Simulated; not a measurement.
With the unnamed program at the PBE+D3(BJ) level (PAW), GeSb$_{2}$Te$_{4}$ in the trigonal phase (R-3m; Ge on 3a, Sb on 6c, Te on 6c, Te on 6c) relaxes to a = 4.247 Å, c = 40.233 Å. Ge has 6 nearest neighbours from 2.97 Å (octahedral); Sb has 6 nearest neighbours from 3.00 Å (octahedral); Te on 6c has 3 nearest neighbours from 3.00 Å (trigonal pyramidal); Te on 6c has 6 nearest neighbours from 2.97 Å (octahedral). Its formation energy from the elements is -0.12 eV/atom, with no fitted shifts.

It is gapped at this level: 0.09 eV (smallest direct gap 0.11 eV). HSE06 on the same cell gives 0.27 eV. Gap from PBE+D3(BJ) with spin–orbit coupling: 0.07 eV (the band order may be inverted). Electrons at the band edge weigh 0.051, 0.087, 0.12 mₑ (principal values). The hole mass is 0.009, 0.009, 0.11 mₑ (principal values).

Without the LO–TO term the highest mode at Γ lies at 171 cm^-1. Bader charges are Ge +0.40, Sb +0.53, Te -0.43 to -0.30 e.

The cell was relaxed with PBE+D3(BJ) under the symmetry of its start. The references are the lowest solids computed at this level, not always the standard phases. Scalar-relativistic: spin–orbit coupling is off unless named, which matters more the heavier the elements.

Potentials: the later of the program's two PAW sets.
